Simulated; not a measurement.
**Computed properties of CoO**

CoO:
```xyz
4
Lattice="1.5657 0.9039 4.9365 -1.5657 0.9039 4.9365 0.0000 -1.8079 4.9365" Properties=species:S:1:pos:R:3 pbc="T T T"
Co     0.0000     0.0000     0.0523
Co     0.0000     0.0000     7.3659
O      0.0000     0.0000     5.5131
O      0.0000     0.0000    12.9853
```
The run is spin-polarised; directions of the spins, atom by atom: ↓ ↑ 0 0.

Space group R3m (No. 160); conventional cell a = b = 3.131 Å, c = 14.809 Å, α = β = 90.00°, γ = 120.00°.

Method: PBEsol (plane waves, PAW). The cell and atoms are relaxed at this level. Other levels are named where they apply.

Cell and energy:

* **Volume per atom**: 10.48 Å³
* **Density**: 5.94 g/cm³
* **Formation energy from the elements (no fitted shifts)**: -63 kJ/mol of atoms

Electronic structure:

Electronic character: metallic (no gap)
Density of states at the Fermi level: 0.80 states/eV per atom (mean over ±0.08 eV)

Magnetism:

* **Magnetic order**: ferrimagnetic
* **Net moment**: 0.09 μB per atom

The first step of the workflow began from a Materials Project structure, measured or hypothetical; the Crystallography Open Database copy checked does not list it. It is a distorted zincblende form, with each Co bonded to four O, not the rock-salt phase usual at ambient conditions (space group No. 225). The cell was relaxed with PBEsol under the symmetry of its start, as lowered by the spin order; whether a distortion lowers the energy is not shown. The order chosen from 5 collinear starts compared on coarse meshes (ties went to the first, and starts can fall back to one state) was antiferromagnetic, with equal and opposite Co moments of 2.00 μB. They became unequal (-1.75 and 2.04 μB) only in the relaxation that followed, so the small net moment is not proven to belong to the ground state. No Hubbard U is applied. The compound may be a true metal, but semilocal functionals without U, or a wrong spin order, can also close a gap. Point labels and valley counts follow the cell and symmetry of the run, lower than the named group. The references are the lowest solids computed at this level, not always the standard phases (solids in place of the gases).

Potentials: the later of the program's two PAW sets.
